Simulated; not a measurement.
Values for one crystal, relaxed and computed with DFT-LDA with PAW potentials; other levels are named.

| Property | Result |
|---|---|
| Volume per atom | 10.96 Å³ |
| Band gap | 3.88 eV (indirect) |
| Electron effective mass | 1.2, 2.1, 3.4 mₑ (principal values) |
| Formation energy from the elements (no fitted shifts) | -3.61 eV/atom |
| Smallest direct gap on the standard path | 3.99 eV |
| Valence-band maximum | at Γ |
| Conduction-band minimum | off the standard path, at k = (0.255, 0.422, 0.375) in fractions of the reciprocal vectors |

Which of these materials gives this?
A) BiClO, P4/nmm (Bi on 2c, Cl on 2c, O on 2a)
B) ZrO2, Pca2_1 (Zr on 4a, O on 4a, O on 4a)
C) Nb2O5, C2/c (Nb on 8f, O on 8f, O on 4e, O on 8f)
D) CaTiO3, cubic perovskite

B, ZrO2, Pca2_1 (Zr on 4a, O on 4a, O on 4a)

Symmetry was held in the LDA relaxation. The run is not spin-polarised. The references are the lowest solids computed at this level, not always the standard phases (solids in place of the gases). Scalar-relativistic: spin–orbit coupling is off unless named, which matters more the heavier the elements.

Potentials: the later of the program's two PAW sets.
